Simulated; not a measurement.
A run. Input:

Input:
```yaml
crystal:
  lattice:
    - [3.6668936203, 0.0, 0.0]
    - [0.0, 3.6668936203, 0.0]
    - [0.0, 0.0, 34.0]
  periodic: [true, true, false]
  atoms:
    - { symbol: Ti, position: [0.0, 0.0, 0.4447464919] }
    - { symbol: O, position: [0.5, 0.0, 0.4423224669] }
    - { symbol: O, position: [0.0, 0.5, 0.4423224669] }
    - { symbol: Sr, position: [0.5, 0.5, 0.5] }
    - { symbol: O, position: [0.0, 0.0, 0.5] }
    - { symbol: Ti, position: [0.0, 0.0, 0.5552535081] }
    - { symbol: O, position: [0.5, 0.0, 0.5576775331] }
    - { symbol: O, position: [0.0, 0.5, 0.5576775331] }
kpoints:
  mp_grid: { grid: [10, 10, 1] }
hamiltonian:
  xc: r2scan
  dispersion: d4
  pseudopotentials: { kind: paw }
scf:
  occupations: { method: gaussian, width: 0.005 }
relax:
  f_tol: 0.005
  max_steps: 150
output:
  eigenvalues: true
  stress: true
  write_potential: true
  volumetric_format: []
```

Output (shortened):

```
WARN output.stress: scf.convergence.dr2_threshold = 2.5e-8 eV (the default of a walk held to its f_tol) is looser than the 8e-10 eV advised for a printed …
Relaxation: its limit of steps is 150 (relax.max_steps)
Pseudopotentials: kind: paw
Pseudopotential: Ti, paw, valence charge 12
Pseudopotential: O, paw, valence charge 6
Pseudopotential: Sr, paw, valence charge 10
Functional definition: r2SCAN
Crystal: 8 atoms, lattice volume = 457.168 Å³
Basis set: ecut = 500 eV, 11635 PW (Γ), exchange–correlation on 108×108×1000 points (64 copies of the dense FFT grid, shifted against one another)
Bands: 40, of which v1, the nominal top of the filled ones, is band 32 counted from 1 (31 counted from 0)
Symmetry: 16 space group operations
Space group: P4/mmm (ITA 123), of the structure as read, at distance tolerance 7.7e-5 Å
k-points: 21 of 100
PAW frozen core: Ti, regenerated for the run's functional
PAW frozen core: O, regenerated for the run's functional
PAW frozen core: Sr, regenerated for the run's functional
Initial wavefunctions: pseudopotential atomic-orbital guess
Eigensolver: davidson
Functional: x = r2scan, c = r2scan; τ floored in thin density (d = 2e-4 eV/Å³)
all-band conjugate gradients solve this SCF's bands
SCF 1 converged in 8 iterations: F = -11418.413679 eV  dr2 = 1.13e-7
relax step   1: F+E_penalty+E_count = -11418.41367898 eV  Δ(F+E_penalty+E_count) = +0.000e0 eV  max|allowed force component| = 3.842e-1 eV/Å  Δτ_max = 0.0000 Å  (8 SCF iters, dr2 threshold 6.25e-7 eV, accepted)
density extrapolation: transplant  |δρ|_rms = 3.453e-2 e/Å³  SAD shift = 4.633e-2 e/Å³
Crystal: 8 atoms, lattice volume = 457.168 Å³
Initial density: handed on by an earlier stage of this run
Initial wavefunctions: those handed on with the density
SCF 2 converged in 7 iterations: F = -11418.482422 eV  dr2 = 4.75e-7
relax step   2: F+E_penalty+E_count = -11418.48242236 eV  Δ(F+E_penalty+E_count) = -6.874e-2 eV  max|allowed force component| = 1.765e-1 eV/Å  Δτ_max = 0.0553 Å  (7 SCF iters, dr2 threshold 9.23e-6 eV, accepted)
density extrapolation: transplant  |δρ|_rms = 3.436e-2 e/Å³  SAD shift = 3.681e-2 e/Å³
Crystal: 8 atoms, lattice volume = 457.168 Å³
SCF 3 converged in 7 iterations: F = -11418.499704 eV  dr2 = 2.57e-7
relax step   3: F+E_penalty+E_count = -11418.49970355 eV  Δ(F+E_penalty+E_count) = -1.728e-2 eV  max|allowed force component| = 1.255e-2 eV/Å  Δτ_max = 0.0450 Å  (7 SCF iters, dr2 threshold 1.95e-6 eV, accepted)
density extrapolation: transplant  |δρ|_rms = 3.420e-2 e/Å³  SAD shift = 1.427e-3 e/Å³
Crystal: 8 atoms, lattice volume = 457.168 Å³
SCF 4 converged in 6 iterations: F = -11418.499729 eV  dr2 = 2.37e-8
relax step   4: F+E_penalty+E_count = -11418.49972909 eV  Δ(F+E_penalty+E_count) = -2.555e-5 eV  max|allowed force component| = 2.747e-3 eV/Å  Δτ_max = 0.0015 Å  (6 SCF iters, accepted)
Crystal: 8 atoms, lattice volume = 457.168 Å³
SCF 5 converged in 2 iterations: F = -11418.499729 eV  dr2 = 1.27e-8
WARN: The output density's exchange-correlation potential varies sharply where the density is thin …
SCF converged after 2 iterations
Free energy (F): -11418.499729 eV
Harris-Foulkes:  -11418.499729 eV  (|F-HF|=3.58e-9)
Internal energy: -11418.499729 eV  (E = F + TS)
E sigma→0 (E₀):  -11418.499729 eV
Fermi energy:    -4.275580 eV
--- Per-component energies (eV) ---
  E_band       = -1436.088351
  E_kinetic    = 1691.345282
  E_local      = -182035.031553  (includes V_loc(G=0)·N_el)
  E_nonlocal   = 443.580678
  E_hartree    = 89983.397302
  E_xc         = -724.630257
  E_vxc        = -984.296528  (∫ρ·V_xc dr)
  E_paw        = -5626.337784  (= ΣΔE_a)
  E_vpaw       = -581.265157  (= ΣTr[D̂ρ^β])
  E_aug_tail   = 0.005305  (compensation charges beyond the density's cutoff)
  E_vtau       = 62.788766  (kinetic-family band-sum trace: ∫τ·v_τ [+ j·A + Jᵃ·Aᵃ] dr)
  E_ewald      = 84850.401653
  E_disp       = -0.417700  (pairwise vdW)
  E_core_change = -0.812655  (= ΣΔE_core)
  E_smearing   =  0.000000  (= −TS)
  E_closure    =  0.000000  (closes the sum)
  Σ components = -11418.499729   (vs F -11418.499729, Δ=0.00e0)
--- Forces (eV/Å), atoms counted from 1 ---
  atom   1  Ti     0.00000000     0.00000000    -0.00279528
  atom   2  O      0.00000000     0.00000000     0.00042223
  atom   3  O      0.00000000     0.00000000     0.00042223
  atom   4  Sr     0.00000000     0.00000000     0.00000000
  atom   5  O      0.00000000     0.00000000     0.00000000
  atom   6  Ti     0.00000000     0.00000000     0.00279528
  atom   7  O      0.00000000     0.00000000    -0.00042223
  atom   8  O      0.00000000     0.00000000    -0.00042223
  max |Σ_I F_I| component: 3.47e-18 eV/Å
--- 2D stress c σ (N/m, compression-positive) ---
       17.269791       0.000000       0.000000
        0.000000      17.269791       0.000000
        0.000000       0.000000       0.000000
  P = ½ c Tr σ = 17.2698 N/m
  The stress holds the Pulay correction. Without it, at fixed plane waves: P = 17.2021 N/m
  The stress includes an estimate of the error left by incomplete SCF convergence (largest component -0.0002 N/m …
--- Band table (eV; the first three rows and the last of 21) ---
  k-point 0: bands = ["-64.3913", "-64.3903", "-40.0349", "-39.7699", "-39.7226", "-39.5993", "-39.5993", "-39.5971", "-39.5971", "-24.7987", "-24.5166", "-24.0957", "-23.4744", "-23.4607", "-21.3366", "-21.3366", "-20.9563", "-10.4552", "-8.9787", "-8.9787", …
  k-point 1: bands = ["-64.3910", "-64.3899", "-40.0275", "-39.7692", "-39.7325", "-39.6129", "-39.6074", "-39.5987", "-39.5965", "-24.8367", "-24.4440", "-24.0460", "-23.4424", "-23.4242", "-21.3259", "-21.2834", "-20.9638", "-10.4641", "-9.3734", "-9.0591", …
  k-point 2: bands = ["-64.3901", "-64.3890", "-40.0080", "-39.7675", "-39.7596", "-39.6539", "-39.6267", "-39.5970", "-39.5948", "-24.9483", "-24.2598", "-23.9325", "-23.3173", "-23.3119", "-21.2976", "-21.1521", "-20.9794", "-10.4865", "-9.9445", "-9.2648", …
  k-point 20: bands = ["-64.3842", "-64.3832", "-39.8403", "-39.8142", "-39.7563", "-39.7536", "-39.7536", "-39.7506", "-39.7506", "-24.6825", "-22.9565", "-22.9565", "-22.6328", "-22.6328", "-21.4335", "-21.4335", "-21.2902", "-10.8272", "-10.8219", …
  band table: 40 of 40 bands, residual norms ≤ 1.0e-3 eV
--- Relaxed structure (4 steps of the walk, 4 accepted, 0 SCFs on fresh bases) ---
  F+E_penalty+E_count = -11418.49972909 eV   max|allowed force component| = 2.747e-3 eV/Å
  cell:  # Å, volume = 457.1677 Å³
    - [3.6668936203, 0.0, 0.0]
    - [0.0, 3.6668936203, 0.0]
    - [0.0, 0.0, 34.0]
  atoms:
    - { symbol: Ti, position: [0.0, 0.0, 0.4434253969795736] }
    - { symbol: O, position: [0.49999999999999994, 0.0, 0.43932705917102327] }
    - { symbol: O, position: [0.0, 0.49999999999999994, 0.43932705917102327] }
    - { symbol: Sr, position: [0.49999999999999994, 0.49999999999999994, 0.5] }
    - { symbol: O, position: [0.0, 0.0, 0.5] }
    - { symbol: Ti, position: [0.0, 0.0, 0.5565746030204264] }
    - { symbol: O, position: [0.49999999999999994, 0.0, 0.5606729408289767] }
    - { symbol: O, position: [0.0, 0.49999999999999994, 0.5606729408289767] }
```

Cost: roughly 5 core-minutes on shared cores.

This run is a variant of the relaxed cell: strain -4 % along x, -4 % along y, atoms relaxed.

The layer was typed in or built on a layer type; whether it exists free-standing was not checked. The strained cell keeps its size and symmetry.

Potentials: the later of the program's two PAW sets.

The program is a plane-wave DFT code.
